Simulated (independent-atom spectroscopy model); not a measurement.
SmCo₂B₂: X-ray fluorescence

Material: SmCo₂B₂, density 7.841 g/cm³ (from a DFT-relaxed cell). Calculated with the Sherman equation for a thick sample under monochromatic light: primary fluorescence only, ideal detector. Only a fixed set of main lines is modelled (Kα, Kβ; from Sc Lℓ, Lη, Lα, Lβ1-4,6,15, Lγ1-3; from Gd Mα and Mβ, which are rough), and Siegbahn partners within 80 eV are merged at their weighted mean. Lines under 1 keV or 0.3 % are left out.

Input settings:

```yaml
task: "xrf"
elements: ["Sm", "Co", "B"]
counts: [1, 2, 2]
density: 7.841   # g/cm^3
photon_energy: 59.54   # keV
incidence_angle: 60   # deg
take_off_angle: 40   # deg
```

Conditions: 59.54 keV photons, incidence 60°, take-off 40° from the surface.

```
energy (keV)  assignment  relative intensity  depth (μm)
       5.633    Sm Lα1,2                0.85         4.6
       6.206      Sm Lβ1                0.59         5.8
      39.522      Sm Kα2                54.1          83
      40.118      Sm Kα1               100.0          85
      45.294      Sm Kβ3                12.1          99
      45.414      Sm Kβ1                23.6          99
      46.581      Sm Kβ2                 8.2         100
```

The depth is the 1/e sampling depth of each line in this geometry.

No peak is listed for Co, B: its lines are not excited, lie outside the range or fall under the cut.
